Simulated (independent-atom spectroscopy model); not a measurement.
# Ion backscattering of Sr₅Ir₆O₁₈

Material: Sr₅Ir₆O₁₈, density 7.498 g/cm³ (from a DFT-relaxed cell). Calculated for a thin film: kinematic factor at the mean atomic weight, Rutherford cross section in the laboratory frame with L'Ecuyer screening, area = atoms × cross section. Energy loss, isotope splitting and nuclear resonances are left out, resolution is ideal, and atoms about as light as the ion give no peak.

Conditions: 2 MeV ⁴He ions, scattering angle 150°.

```
energy (keV)  assignment  relative intensity  kinematic factor  cross section (b/sr)
         770           O                 2.9            0.3848                0.0850
        1686          Sr                20.4            0.8431                  2.13
        1850          Ir               100.0            0.9252                  8.68
```
